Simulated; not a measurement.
Starting cell, HgS (zinc blende):

```
HgS
1.0
    0.00000     5.99178     5.99178
    2.99589     2.99589     5.99178
    2.99589     2.99589     0.00000
S Hg
2 2
Direct
  0.00000   0.25000   0.25000
  0.50000   0.25000   0.25000
  0.00000   0.00000   0.00000
  0.50000   0.00000   0.00000
```

The atoms are displaced by Q × the pattern below (from a DFPT mode at X = (0.5, 0.5, 0.0), largest move 1; Q in Å), at fixed cell. It is one choice among 2 degenerate patterns. (q is in reciprocal vectors of the primitive cell; the cell shown is doubled to hold the pattern.)

```tsv
atom	x	y	z
S1	0.539	0.000	0.000
S2	-0.539	0.000	0.000
Hg3	0.000	1.000	0.000
Hg4	0.000	-1.000	0.000
```

All values below come from PBE (plane waves to 420 eV, PAW, scalar-relativistic). k mesh 10×10×10 (Γ-centred), Fermi-Dirac smearing 0.05 eV. Energies are smeared free energies. With partly filled bands, energies and forces of such displacements shift with the k mesh and the smearing. At this level the bands of HgS touch or barely overlap. HgS was relaxed with its symmetry unable to fall. Spin-orbit coupling is left out, though Hg is heavy. The zero of ΔE is the undisplaced structure. The last digit holds for this mesh only.

```csv
Q (Å),ΔE (meV/cell)
-0.1000,withheld
-0.0833,2.93
-0.0667,1.88
-0.0500,1.06
-0.0333,0.47
-0.0167,0.12
0.0000,0.00
0.0167,0.12
0.0333,0.47
0.0500,1.06
0.0667,1.88
0.0833,2.93
0.1000,withheld
```

Problem. Fit an even polynomial form (powers 2, 4) to the given rows and predict ΔE at Q = 0.1000.

Solution. Least squares on the 11 given rows: ΔE = (424.2)·Q² + (-292.9)·Q⁴, in meV/cell with Q in Å; root-mean-square residual 0.001 meV/cell. At 0.1000 the fit gives 4.21 meV/cell; the calculation gives 4.21 meV/cell, the same to the digits shown. The quadratic term alone would give 4.24 meV/cell.

(For displaced atoms, the force is minus the slope of the energy, and its curvature is a force constant, which sets phonon frequencies.)
